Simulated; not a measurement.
SnSe:
Space group Cmcm (No. 63); a = 4.294 Å, b = 12.016 Å, c = 4.299 Å, α = β = γ = 90.00°

```csv
atom,site,symmetry,x,y,z
Sn,4c,m2m,0.0000,0.1289,0.2500
Se,4c,m2m,0.0000,0.3566,0.2500
```
(The calculation used a cell of 4 atoms; values per cell refer to that cell.)

Relaxed at zero pressure with DFT-PBE with PAW potentials.

Q: The volume is raised by 6 % and shape and atoms relax at that volume. What pressure results, and how do the axes share the change?

A: -0.9 GPa; a 0.8 %, b 4.1 %, c 1.0 %; the energy rises by 5 meV/atom.

Q: Give the new structure.

A: 
Space group Cmcm (No. 63); a = 4.3289 Å, b = 12.5131 Å, c = 4.3403 Å, α = β = γ = 90.00°

| atom | site | symmetry | x | y | z |
|---|---|---|---|---|---|
| Sn | 4c | m2m | 0.0000 | 0.1356 | 0.2500 |
| Se | 4c | m2m | 0.0000 | 0.3539 | 0.2500 |

The phase is kept; no other phase was compared at this pressure.

This is a known high-temperature phase of the composition, computed here at zero pressure and temperature. The PBE relaxation kept the symmetry of its start; its stability against distortions is not shown here. A crystal of weakly bound layers computed without a dispersion correction: the cell and the soft elastic constants depend strongly on that. Scalar-relativistic: spin–orbit coupling is off unless named, which matters more the heavier the elements.

Potentials: the later of the program's two PAW sets.
